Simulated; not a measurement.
SnSb:
```yaml
crystal:
  lattice:
    - [0.00000, 3.06769, 3.06769]
    - [3.06769, 0.00000, 3.06769]
    - [3.06769, 3.06769, 0.00000]
  atoms:
    - { symbol: Sn, position: [0.00000, 0.00000, 0.00000] }
    - { symbol: Sb, position: [0.50000, 0.50000, 0.50000] }
```

Relaxed with r²SCAN.

Q: Map the valence electron density (e/Å³), cut off at 3 on the plane through (0.000, 0.000, 0.000) spanned by u = [1, 0, 0] and v = [0, 1, -1] in lattice vectors, from r²SCAN (plane waves, PAW).

A: x is the fraction of u, y of v (the angle between them is 90°; rows are the nearest grid lines); atoms in the plane: Sn at (0.00, 0.00), Sb at (0.50, 0.50).
```
|@@@@=.           .=@@@@|
|@@@@-.           .-@@@@|
|@@@*:.           .:*@@@|
|@@*-.             .-*@@|
|=-:..             ..:-=|
|...                 ...|
|        .......        |
|       ..:---:..       |
|      ..-+@@@+-..      |
|      .:+@@@@@+:.      |
|      .-@@@@@@@-.      |
|      .-@@@@@@@-.      |
|      .-@@@@@@@-.      |
|      .:+@@@@@+:.      |
|      ..-+@@@+-..      |
|       ..:---:..       |
|        .......        |
|...                 ...|
|=-:..             ..:-=|
|@@*-.             .-*@@|
|@@@*:.           .:*@@@|
|@@@@-.           .-@@@@|
|@@@@=.           .=@@@@|
```
Scale: ten equal steps from 0.064 (start of ' ') to 3.00 (end of '@'), in the order ' .:-=+*#%@'; x runs from 0.000 to 1.00, y from 0.000 (bottom) to 1.00 (top).

The density is the valence pseudo-density with augmentation charge, so density and ELF within about 1 Å of a nucleus are not all-electron values.

Space group Fm-3m (rock salt). The workflow started from an entry of the Crystallography Open Database (COD), which files this formula under 2 space groups. Whether it is the stable phase at ambient conditions was not checked. The r²SCAN relaxation kept the symmetry of its start; of distortions, only those at the zone centre were tested. Scalar-relativistic: spin–orbit coupling is off unless named, which matters more the heavier the elements.

Potentials: the later of the program's two PAW sets.
